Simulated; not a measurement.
Zr:
Space group Im-3m (No. 229); a = b = c = 3.521 Å, α = β = γ = 90.00°

```
atom  site  symmetry       x       y       z
----  ----  --------  ------  ------  ------
Zr      2a      m-3m  0.0000  0.0000  0.0000
```
(The calculation used a cell of 1 atom; values per cell refer to that cell.)

A property workflow with the unnamed program at the PBEsol level (PAW), all on one shared machine, so costs are rough. They are CPU times relative to one bare SCF run on the 16×16×16 mesh, and much of their spread comes from the meshes listed. The DOS in the third step used a denser mesh, 25×25×25, which is part of that step's cost.

```
step                                                k-mesh, cutoff  relative cost
--------------------------------------  --------------------------  -------------
first relaxation (coarse mesh)                    13×13×13, 420 eV              3
final relaxation                                  16×16×16, 420 eV              4
SCF, bands and DOS                                16×16×16, 420 eV              5
SCF and bands with spin–orbit coupling            12×12×12, 420 eV              4
elastic tensor (finite strains)                   34×34×34, 420 eV            100
phonon dispersion (DFPT)                20×20×20 (q 5×5×5), 420 eV            500
six volumes for the equation of state             16×16×16, 420 eV              6
```

This is a known high-temperature phase of the composition, computed here at zero pressure and temperature. The PBEsol relaxation kept the symmetry of its start. At this level the phase is dynamically unstable (imaginary phonons). No spin polarisation was allowed. As this level gives no gap, shear constants depend on the k-mesh and smearing (Fermi–Dirac, 0.1 eV here). As this level gives no gap, phonon frequencies hold no LO–TO term and depend on the k-mesh and smearing (Fermi–Dirac, 0.1 eV here). Spin–orbit coupling is left out wherever it is not named.

Potentials: the earlier of the program's two PAW sets. The files were generated under PBE; for other functionals the program regenerates the frozen cores, and for LDA and PBEsol the local potential too.
